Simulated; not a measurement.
hypothetical Ti (diamond)

```xyz
2
Lattice="0.0000 2.8395 2.8395 2.8395 0.0000 2.8395 2.8395 2.8395 0.0000" Properties=species:S:1:pos:R:3 pbc="T T T"
Ti     1.4198     1.4198     1.4198
Ti     0.0000     0.0000     0.0000
```

The slice is a {100} plane (indices of the conventional cell) through the point (0.250, 0.250, 0.250) (fractional), spanned by u = [100] and v = [0 1 -1] in vectors of this cell: u (4.02 Å) and v (4.02 Å, at 90° to u). It covers one period; positions are fractions (u, v).

All values below come from PBE (plane waves to 420 eV, PAW, scalar-relativistic). k mesh 14×14×14. These are valence fields of a PAW run, semicore shells included where kept as valence: close to a nucleus they are smooth pseudo fields. Ti is run without spin polarisation. Ti was placed on the diamond prototype; in this space group it isn't among the measured cells at hand, so it is a hypothetical phase, unless it forms under other conditions; the measured cells at hand have space group No. 194 (hcp, the ambient phase) or 229 (bcc, the high-temperature phase). Ti was relaxed with its symmetry unable to fall.

Problem. Sketch the valence electron density on this plane as a map.

Solution. 
```tsv
v \ u	0.00	0.08	0.17	0.25	0.33	0.42	0.50	0.58	0.67	0.75	0.83	0.92
0.88	0.7	0.5	-0.1	-0.6	-0.8	-0.9	-0.9	-0.9	-0.8	-0.6	-0.1	0.5
0.75	-0.4	-0.5	-0.7	-0.9	-1.0	-1.1	-1.1	-1.1	-1.0	-0.9	-0.7	-0.5
0.62	-0.8	-0.9	-0.9	-1.0	-1.1	-1.2	-1.2	-1.2	-1.1	-1.0	-0.9	-0.9
0.50	-0.9	-0.9	-1.0	-1.1	-1.2	-1.3	-1.3	-1.3	-1.2	-1.1	-1.0	-0.9
0.38	-0.8	-0.9	-0.9	-1.0	-1.1	-1.2	-1.2	-1.2	-1.1	-1.0	-0.9	-0.9
0.25	-0.4	-0.5	-0.7	-0.9	-1.0	-1.1	-1.1	-1.1	-1.0	-0.9	-0.7	-0.5
0.12	0.7	0.5	-0.1	-0.6	-0.8	-0.9	-0.9	-0.9	-0.8	-0.6	-0.1	0.5
0.00	1.0	0.9	0.4	-0.4	-0.8	-0.9	-0.9	-0.9	-0.8	-0.4	0.4	0.9
```

Values: log₁₀ of the valence density in e/Å³. The scale is logarithmic, as a density can span decades between atoms and voids.
